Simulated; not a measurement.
Data:

SnO2:
```cif
data_O4Sn2
_chemical_formula_sum 'Sn2 O4'
_space_group_name_H-M_alt 'P 1'
_space_group_IT_number 1
_cell_length_a 4.75989
_cell_length_b 4.75989
_cell_length_c 3.20084
_cell_angle_alpha 90.000
_cell_angle_beta 90.000
_cell_angle_gamma 90.000
loop_
_space_group_symop_operation_xyz
  'x, y, z'
loop_
_atom_site_label
_atom_site_type_symbol
_atom_site_fract_x
_atom_site_fract_y
_atom_site_fract_z
_atom_site_occupancy
Sn1 Sn 0.00000 0.00000 0.00000 1
Sn2 Sn 0.50000 0.50000 0.50000 1
O1 O 0.30591 0.30591 0.00000 1
O2 O 0.80591 0.19409 0.50000 1
O3 O 0.19409 0.80591 0.50000 1
O4 O 0.69409 0.69409 0.00000 1
```

This is the r²SCAN-relaxed structure.

### Question
All from DFT-r²SCAN with PAW potentials, unless another level is named. Predict the Bader charges.

### Answer
Sn +2.62, O -1.31 e.

Space group P4_2/mnm (rutile). The cell was relaxed with r²SCAN under the symmetry of its start. Scalar-relativistic: spin–orbit coupling is off unless named, which matters more the heavier the elements.

Potentials: the later of the program's two PAW sets.
